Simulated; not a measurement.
input.yaml

```yaml
crystal:
  lattice:
    - [3.0003711889, 0.0, 0.0]
    - [0.0, 3.0003711889, 0.0]
    - [0.0, 0.0, 3.8888059567]
  atoms:
    - { symbol: Cd, position: [0.0, 0.0, 0.0] }
    - { symbol: Pt, position: [0.5, 0.5, 0.5] }
basis:
  ecutwfc: 500
kpoints:
  mp_grid: { grid: [14, 14, 12] }
  band_path:
    path:
      - [[0.0, 0.0, 0.0], [0.0, 0.5, 0.0], [0.5, 0.5, 0.0], [0.0, 0.0, 0.0], [0.0, 0.0, 0.5], [0.0, 0.5, 0.5], [0.5, 0.5, 0.5], [0.0, 0.0, 0.5]]
      - [[0.0, 0.5, 0.0], [0.0, 0.5, 0.5]]
      - [[0.5, 0.5, 0.0], [0.5, 0.5, 0.5]]
    npoints: 14
hamiltonian:
  xc: r2scan
scf:
  occupations: { method: gaussian, width: 0.1 }
output:
  forces: true
  stress: true
  eigenvalues: true
  populations: true
  dos: { projected: true, de: 0.02, nscf_kmesh: { grid: [21, 21, 18] } }
  bader: true
```

It can be run as
```bash
dft run input.yaml --threads 1 --pin off --backend cpu --events-out ev --progress --plain --runs-dir out  # memory cap (--max-ram) not shown
```

All numbers below come from DFT r2SCAN, scalar-relativistic, plane waves, PAW.

Abridged output (iterations and final results):

```
SCF iter   1: F=—  HF=-20805.761002 eV  |F-HF|=—  |Δ(HF+E_count)|=         —  Δρ=1.17e-2  dr2=4.66e-2  dr2_τ=1.74e-2  ethr=1.77e-3  ⟨swp⟩=5.3  Hψ=22537  notcnv=0
SCF iter   2: F=—  HF=-20805.761664 eV  |F-HF|=—  |Δ(HF+E_count)|=   6.62e-4  Δρ=5.56e-3  dr2=7.29e-3  dr2_τ=1.46e-3  ethr=1.23e-4  ⟨swp⟩=1.5  Hψ=8041  notcnv=0  defer=1
SCF iter   3: F=—  HF=-20805.762173 eV  |F-HF|=—  |Δ(HF+E_count)|=   5.09e-4  Δρ=1.90e-3  dr2=7.61e-4  dr2_τ=6.82e-5  ethr=1.92e-5  ⟨swp⟩=2.1  Hψ=7130  notcnv=0  defer=1
SCF iter   4: F=—  HF=-20805.762416 eV  |F-HF|=—  |Δ(HF+E_count)|=   2.43e-4  Δρ=3.77e-4  dr2=3.81e-5  dr2_τ=4.12e-6  ethr=2.00e-6  ⟨swp⟩=2.1  Hψ=7198  notcnv=0  defer=1
SCF iter   5: F=—  HF=-20805.762468 eV  |F-HF|=—  |Δ(HF+E_count)|=   5.16e-5  Δρ=1.40e-4  dr2=8.86e-6  dr2_τ=3.26e-7  ethr=1.00e-7  ⟨swp⟩=2.1  Hψ=8716  notcnv=0  defer=1
SCF iter   6: F=—  HF=-20805.762473 eV  |F-HF|=—  |Δ(HF+E_count)|=   5.36e-6  Δρ=4.63e-5  dr2=4.15e-7  dr2_τ=4.46e-8  ethr=2.33e-8  ⟨swp⟩=2.0  Hψ=8485  notcnv=0  defer=1
SCF iter   7: F=-20805.762474 eV  HF=-20805.762474 eV  |F-HF|=3.44e-9  |Δ(HF+E_count)|=   3.92e-7  Δρ=1.36e-5  dr2=7.08e-8  dr2_τ=5.08e-9  ethr=2.63e-10  ⟨swp⟩=5.4  Hψ=23327  notcnv=0
SCF 1 converged in 7 iterations: F = -20805.762474 eV  dr2 = 7.08e-8
SCF converged after 7 iterations
Free energy (F): -20805.762474 eV
Harris-Foulkes:  -20805.762474 eV  (|F-HF|=3.44e-9)
Internal energy: -20805.760095 eV  (E = F + TS)
E sigma→0 (E₀):  -20805.761284 eV
Entropy (-TS):   -0.002379 eV (-1.189 meV/atom)
Fermi energy:    18.522600 eV
--- Per-component energies (eV) ---
  E_band       = -545.916205
  E_kinetic    = 1144.527354
  E_local      = -4257.927228  (includes V_loc(G=0)·N_el)
  E_nonlocal   = 236.372608
  E_hartree    = 1867.191919
  E_xc         = -419.289718
  E_vxc        = -584.737219  (∫ρ·V_xc dr)
  E_paw        = -13585.275952  (= ΣΔE_a)
  E_vpaw       = -857.619468  (= ΣTr[D̂ρ^β])
  E_aug_tail   = 0.000166  (compensation charges beyond the density's cutoff)
  E_vtau       = 39.072405  (kinetic-family band-sum trace: ∫τ·v_τ [+ j·A + Jᵃ·Aᵃ] dr)
  E_ewald      = -5790.562980
  E_core_change = -0.796265  (= ΣΔE_core)
  E_smearing   = -0.002379  (= −TS)
--- Forces (eV/Å), atoms counted from 1 ---
  atom   1  Cd     0.00000000     0.00000000     0.00000000
  atom   2  Pt     0.00000000     0.00000000     0.00000000
--- Stress (GPa, compression-positive) ---
       -4.050273       0.000000       0.000000
        0.000000      -4.050273       0.000000
        0.000000       0.000000      -4.372293
  P = ⅓ Tr σ = -4.1576 GPa (-41.576 kbar)
--- Band table (eV; the first three rows and the last of 252) ---
  k-point 0: bands = ["-86.8148", "-81.2643", "-46.9674", "-46.9674", "-46.9177", "-34.9325", "-34.8524", "-34.8524", "8.7916", "8.9976", "9.1806", "9.8902", "9.8902", "10.1601", "14.5328", "15.0148", "17.1022", "17.1022", "17.5970", "20.4582", "26.0214", "27.5226", "27.5226"]
  k-point 1: bands = ["-86.8148", "-81.2643", "-46.9674", "-46.9674", "-46.9178", "-34.9329", "-34.8524", "-34.8524", "8.7989", "9.0268", "9.2610", "9.8954", "9.8954", "10.1621", "14.5171", "14.9770", "17.0533", "17.0533", "17.5918", "19.9228", "26.7104", "27.6976", "27.6976"]
  k-point 2: bands = ["-86.8148", "-81.2643", "-46.9673", "-46.9673", "-46.9178", "-34.9338", "-34.8524", "-34.8524", "8.8189", "9.0888", "9.5213", "9.9096", "9.9096", "10.1673", "14.4740", "14.8492", "16.9232", "16.9232", "17.5776", "18.8027", "28.2044", "28.2044", "28.3054"]
  k-point 251: bands = ["-86.8109", "-81.2564", "-46.9983", "-46.9983", "-46.9126", "-34.9555", "-34.9555", "-34.9170", "9.0219", "9.3907", "9.3907", "10.2076", "10.5865", "13.8135", "14.2843", "14.2843", "16.9069", "18.6395", "22.7539", "23.8314", "23.8314", "24.0056", "24.7468"]
--- Löwdin populations: 2 sites ---
  site symbol q [e]
     0     Cd     19.0712
     1     Pt     18.4935
  spilling = 0.011456 (of n_electrons = 38.000000)
--- Bader charges: 2 sites ---
  site symbol charge [e]  shift [e]
     0     Cd      0.6001     0.0001
     1     Pt     -0.6001     0.0001
  estimated error of the sums over rays = 2.7e-4 e
```

The run converged.

Spin–orbit coupling is left out, which can shift energies with elements as heavy as these.

Time and hardware: the r2SCAN single point behind this (2 atoms in its input) took 66 s of wall time on one thread (processor not recorded). The program was a development build.
